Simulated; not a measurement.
A starting guess for Te:

```
CELL_PARAMETERS angstrom
      4.45600     0.00000     0.00000
     -2.22800     3.85901     0.00000
      0.00000     0.00000     5.92100
ATOMIC_POSITIONS crystal
  Te 0.26360 0.00000 0.33333
  Te 0.00000 0.26360 0.66667
  Te 0.73640 0.73640 0.00000
```

### Question
What pressure and largest force component does plane-wave PAW PBEsol find here?

### Answer
-0.3 GPa and 0.25 eV/Å.

### Question
Cell and atoms are relaxed under the start's symmetry. What changes?

### Answer
The volume shrinks by 5.2 % and the energy changes by -13 meV/atom; space group P3_121. Structure at the end of this first relaxation, on a coarse k-mesh:
```
CELL_PARAMETERS angstrom
      4.32329     0.00000     0.00000
     -2.16165     3.74408     0.00000
      0.00000     0.00000     5.96318
ATOMIC_POSITIONS crystal
  Te 0.28178 0.00000 0.33333
  Te 0.00000 0.28178 0.66667
  Te 0.71822 0.71822 0.00000
```

The cell was relaxed with PBEsol under the symmetry of its start. A crystal of weakly bound chains computed without a dispersion correction: the cell and the soft elastic constants depend strongly on that. Spin–orbit coupling is left out wherever it is not named.

Potentials: the later of the program's two PAW sets.
